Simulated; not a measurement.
Ce (fcc (Cu type), Fm-3m) at seven volumes, plane-wave PAW PBEsol, scaled uniformly. One row is withheld.

| V (Å³/atom) | P (GPa) |
|---|---|
| 21.803 | 5.92 |
| 22.522 | 3.58 |
| 23.241 | 1.63 |
| 23.960 | 0.01 |
| 24.678 | ? |
| 25.397 | -2.50 |
| 26.116 | -3.47 |

Problem. Fit the shown pressures and predict the withheld one.

Solution. P = (3/2)B₀(x^(7/2) − x^(5/2))[1 + (3/4)(B′ − 4)(x − 1)] with x = (V₀/V)^(2/3). Least squares on the six rows gives V₀ = 23.962 Å³/atom, B₀ = 49.7 GPa, B′ = 4.90. At V = 24.678, x = 0.9806 and P = -1.36 GPa. The run itself gave -1.35 GPa.

The cell was relaxed with PBEsol under the symmetry of its start. The workflow began spin-polarised and lost its moments. The volume lies over 15 % below that of the usual cell of this phase: another minimum, or an error of the functional. The 4f shell is in the valence. No Hubbard U is applied. Spin–orbit coupling is left out wherever it is not named.

Potentials: the later of the program's two PAW sets.
